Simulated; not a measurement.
Here is the system:

Relaxed SnS2 (CdI2 type):

```yaml
crystal:
  lattice:
    - [7.25207, 0.00000, 0.00000]
    - [-1.81302, 3.14024, 0.00000]
    - [0.00000, 0.00000, 5.57350]
  atoms:
    - { symbol: Sn, position: [0.00000, 0.00000, 0.00000] }
    - { symbol: Sn, position: [0.50000, 0.00000, 0.00000] }
    - { symbol: S, position: [0.16667, 0.66667, 0.26443] }
    - { symbol: S, position: [0.66667, 0.66667, 0.26443] }
    - { symbol: S, position: [0.33333, 0.33333, 0.73557] }
    - { symbol: S, position: [0.83333, 0.33333, 0.73557] }
```

Scan: atom 1 (Sn, nearest neighbour S at 2.560 Å; its periodic images, 3.6 Å or more away, move with it) is displaced along Cartesian [111], direction (0.577, 0.577, 0.577) in Cartesian axes, by s. The other atoms stay.

Method: PBEsol-D3(BJ) (plane waves to 420 eV, PAW, scalar-relativistic). k mesh 9×9×5 (Γ-centred), Fermi-Dirac smearing 0.05 eV. The energy includes the smearing's −TS. SnS2 was relaxed with its symmetry unable to fall. ΔE is measured from the undisplaced structure.

The scan covers s from -0.260 to 0.260 Å in 11 points.

Question: Is the energy the same for equal positive and negative displacements?

Answer: Even: the same for both signs. With its periodic images moving along, the atom's site symmetry in this cell is 2/m.

Question: What is the force constant k = d²E/ds² of this move at s = 0?

Answer: 14.4 eV/Å².

(For displaced atoms, the force is minus the slope of the energy, and its curvature is a force constant, which sets phonon frequencies.)
